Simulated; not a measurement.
LaNiO₃:
```cif
data_La2Ni2O6
_chemical_formula_sum 'La2 Ni2 O6'
_space_group_name_H-M_alt 'P 1'
_space_group_IT_number 1
_cell_length_a 5.32679
_cell_length_b 5.32679
_cell_length_c 5.32679
_cell_angle_alpha 61.001
_cell_angle_beta 61.001
_cell_angle_gamma 61.001
loop_
_space_group_symop_operation_xyz
  'x, y, z'
loop_
_atom_site_label
_atom_site_type_symbol
_atom_site_fract_x
_atom_site_fract_y
_atom_site_fract_z
_atom_site_occupancy
La1 La 0.25000 0.25000 0.25000 1
La2 La 0.75000 0.75000 0.75000 1
Ni1 Ni 0.00000 0.00000 0.00000 1
Ni2 Ni 0.50000 0.50000 0.50000 1
O1 O 0.79787 0.25000 0.70213 1
O2 O 0.20213 0.75000 0.29787 1
O3 O 0.70213 0.79787 0.25000 1
O4 O 0.29787 0.20213 0.75000 1
O5 O 0.25000 0.70213 0.79787 1
O6 O 0.75000 0.29787 0.20213 1
```

Relaxed with the unnamed program at the PBEsol level (PAW). Indices refer to the conventional cell of R-3c, a = b = 5.407 Å, c = 12.948 Å, α = β = 90.00°, γ = 120.00°.

Problem. Simulate the powder diffraction pattern (Cu Kα, λ = 1.54184 Å; lines above 1 %) up to 2θ = 90°.

Solution. Simulated powder pattern, Cu Kα, λ = 1.54184 Å (kinematic, ideal powder, no thermal factors, no anomalous dispersion; the 30 strongest lines at most, above 1 %, up to 2θ = 90°):

| 2θ (°) | d (Å) | I/Imax (%) | hkl |
|---|---|---|---|
| 23.45 | 3.794 | 19 | (0 1 -1 2) |
| 33.14 | 2.704 | 100 | (1 1 -2 0) |
| 33.66 | 2.663 | 99 | (1 0 -1 4) |
| 39.32 | 2.291 | 1.3 | (1 1 -2 3) |
| 40.99 | 2.202 | 21 | (2 0 -2 2) |
| 41.86 | 2.158 | 7.2 | (0006) |
| 47.95 | 1.897 | 61 | (0 2 -2 4) |
| 53.69 | 1.707 | 5.3 | (1 2 -3 2) |
| 54.40 | 1.687 | 4.4 | (1 1 -2 6) |
| 59.19 | 1.561 | 21 | (3 0 -3 0) |
| 59.53 | 1.553 | 39 | (2 1 -3 4) |
| 60.52 | 1.530 | 18 | (0 1 -1 8) |
| 69.54 | 1.352 | 17 | (2 2 -4 0) |
| 70.76 | 1.331 | 17 | (2 0 -2 8) |
| 74.52 | 1.273 | 2.0 | (3 1 -4 2) |
| 75.11 | 1.265 | 2.8 | (3 0 -3 6)+(0 3 -3 6) |
| 76.30 | 1.248 | 1.1 | (1 0 -1 10) |
| 79.52 | 1.205 | 16 | (1 3 -4 4) |
| 80.40 | 1.194 | 16 | (1 2 -3 8) |
| 84.01 | 1.152 | 1.9 | (0 4 -4 2) |
| 84.59 | 1.146 | 4.0 | (2 2 -4 6) |
| 85.74 | 1.133 | 2.2 | (0 2 -2 10) |
| 88.90 | 1.101 | 8.6 | (4 0 -4 4) |

The first step of the workflow began from a Materials Project structure, measured or hypothetical; the Crystallography Open Database files this formula in space group No. 167, but the cells were not matched. Its standing as an ambient phase is unchecked. The cell was relaxed with PBEsol under the symmetry of its start; of distortions, only those at the zone centre were tested. The workflow began spin-polarised and lost its moments. No Hubbard U is applied. Scalar-relativistic: spin–orbit coupling is off unless named, which matters more the heavier the elements.

Potentials: the later of the program's two PAW sets.
